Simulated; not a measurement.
A relaxed structure of Be. Computed with r2SCAN (plane waves to 500 eV, PAW, scalar-relativistic).

```
CELL_PARAMETERS angstrom
      2.26371     0.00000     0.00000
     -1.13186     1.96043     0.00000
      0.00000     0.00000     3.56389
ATOMIC_POSITIONS crystal
  Be 0.33333 0.66667 0.75000
  Be 0.66667 0.33333 0.25000
```

Determine the symmetry and give the standard cell with its independent sites.

Space group P6₃/mmc (No. 194); a = 2.2637 Å, b = 2.2637 Å, c = 3.5639 Å, α = 90.00°, β = 90.00°, γ = 120.00°

```
atom  site  symmetry       x       y       z
----  ----  --------  ------  ------  ------
Be      2d      -6m2  0.6667  0.3333  0.2500
```

This is the hcp (Mg type).

Give the shortest distances between elements (the closest pairs, up to four, under 3.6 Å).

Be–Be 2.21 Å.

| Item | Result |
|---|---|
| Volume per atom | 7.91 Å³ |
| Band gap | no gap (metallic) |

No spin polarisation in the result.

The run could not lose the symmetry of its start; a randomly shaken copy of 4 atoms returns to this structure.
